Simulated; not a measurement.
SrZrO3:
```xyz
5
Lattice="4.1368 0.0000 0.0000 0.0000 4.1368 0.0000 0.0000 0.0000 4.1368" Properties=species:S:1:pos:R:3 pbc="T T T"
Sr     2.0684     2.0684     2.0684
Zr     0.0000     0.0000     0.0000
O      0.0000     2.0684     0.0000
O      2.0684     0.0000     0.0000
O      0.0000     0.0000     2.0684
```

Relaxed with HSE06.

Problem. Give charges and volumes of the independent atoms from Bader basins, HSE06 in a plane-wave PAW code.

Solution. 

```tsv
atom	Bader charge (e)	Bader volume (Å³)
Sr1	+1.66	17.5
Zr2	+2.70	9.5
O3	-1.45	14.6
```

Space group Pm-3m (cubic perovskite). The workflow started from a Materials Project entry (that database holds measured and hypothetical structures alike); the Crystallography Open Database files this formula in space group No. 221, but the cells were not matched. Whether it is the stable phase at ambient conditions was not checked. The cell was relaxed with HSE06 under the symmetry of its start; its stability against distortions is not shown here. The run is not spin-polarised.

Potentials: the later of the program's two PAW sets.
